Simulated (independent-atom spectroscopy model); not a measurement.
# Ion backscattering of LaBe₁₃

Material: LaBe₁₃, density 3.017 g/cm³ (from a DFT-relaxed cell). Calculated for a thin film: kinematic factor at the mean atomic weight, Rutherford cross section in the laboratory frame with L'Ecuyer screening, area = atoms × cross section. Energy loss, isotope splitting and nuclear resonances are left out, resolution is ideal, and atoms about as light as the ion give no peak.

Input settings:

```yaml
task: "rbs"
elements: ["La", "Be"]
counts: [1, 13]
density: 3.017   # g/cm^3
ion: "He"
ion_energy: 1.0   # MeV
scattering_angle: 160   # deg
```

Conditions: 1 MeV ⁴He ions, scattering angle 160°.

| energy (keV) | assignment | relative intensity | kinematic factor | cross section (b/sr) |
| --- | --- | --- | --- | --- |
| 156 | Be | 4.3 | 0.1564 | 0.0581 |
| 894 | La | 100.0 | 0.8942 | 17.5 |
